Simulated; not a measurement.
FeBiO$_{3}$ in space group P4mm (No. 99; Fe on 1a, Bi on 1b, O on 1a, O on 2c), PBEsol in a plane-wave PAW code. The conduction-band minimum lies at Γ, with 1 equivalent valley. Second derivatives d²E/dk² of the lowest band at one valley (eV·Å²), along Cartesian directions:

```tsv
direction	d²E/dk²
[100]	4.705
[010]	4.705
[001]	6.033
[110]	4.706
[101]	5.369
[011]	5.369
```

**Question.** Find the principal effective masses, the density-of-states mass and the conductivity mass.

**Answer.** Off-diagonal terms follow from H_xy = H[110] − (H_xx + H_yy)/2, and m*/mₑ = 7.620 eV·Å² over each eigenvalue: 1.3, 1.6, 1.6. One valley's DOS mass (m₁m₂m₃)^(1/3) = 1.5, conductivity mass 3/(Σ 1/mᵢ) = 1.5 mₑ.

**Question.** What effective density of states Nc follows at 300 K for parabolic valleys?

**Answer.** Nc = 2.509e19 × 1 × (1.5)^(3/2) ≈ 4.6e19 cm⁻³.

The workflow started from a Materials Project entry (that database holds measured and hypothetical structures alike); the Crystallography Open Database copy checked does not list it. It is not the phase usual at ambient conditions (space group No. 161). The cell was relaxed with PBEsol under the symmetry of its start, as lowered by the spin order. At this level the phase is dynamically unstable (imaginary phonons). Magnetic state: antiferromagnetic, chosen from 5 collinear starts compared on coarse meshes (ties went to the first, and starts can fall back to one state), not a proven ground state. No Hubbard U is applied. A crystal of weakly bound layers computed without a dispersion correction: the cell and the soft elastic constants depend strongly on that. Point labels and valley counts follow the cell and symmetry of the run, lower than the named group. Spin–orbit coupling is left out wherever it is not named.

Potentials: the earlier of the program's two PAW sets. The files were generated under PBE; for other functionals the program regenerates the frozen cores, and for LDA and PBEsol the local potential too.

Edges and masses are those of Kohn–Sham bands, whose gap is no quasiparticle gap.
